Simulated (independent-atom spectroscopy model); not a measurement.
# X-ray reflectivity of Ni / Si

Calculated: specular X-ray reflectivity by Parratt recursion with Névot-Croce roughness and Henke factors; no beam divergence or background; θ is the grazing angle of incidence, not 2θ. Photon energy 8047.8 eV; layers from the top.

```
layer  density (g/cm³)  thickness (nm)  roughness of its top (nm)
   Ni             7.73            5.24                       0.81
   Si             2.33       substrate                       0.74
```

(θ (°), log₁₀ R): (0.100, -0.01), (0.150, -0.01), (0.200, -0.02), (0.250, -0.17), (0.300, -0.34), (0.350, -0.50), (0.400, -0.68), (0.450, -0.88), (0.500, -1.08), (0.550, -1.31), (0.600, -1.55), (0.650, -1.82), (0.700, -2.12), (0.750, -2.47), (0.800, -2.89), (0.850, -3.42), (0.900, -4.08), (0.950, -4.17), (1.000, -3.83), (1.050, -3.64), (1.100, -3.56), (1.150, -3.55), (1.200, -3.58), (1.250, -3.66), (1.300, -3.77), (1.350, -3.92), (1.400, -4.10), (1.450, -4.31), (1.500, -4.57), (1.550, -4.88), (1.600, -5.27), (1.650, -5.82), (1.700, -6.79), (1.750, -6.99), (1.800, -6.28), (1.850, -6.01), (1.900, -5.90), (1.950, -5.87), (2.000, -5.90), (2.050, -5.98), (2.100, -6.09), (2.150, -6.23), (2.200, -6.41), (2.250, -6.62), (2.300, -6.87), (2.350, -7.17), (2.400, -7.53), (2.450, -7.99), (2.500, -8.60)

The reflectivity stays below one half from 0.3° on. Away from its ends the grid shows 2 minima deeper than 0.02 in log₁₀ R, and log₁₀ R is -8.6 at 2.5°.
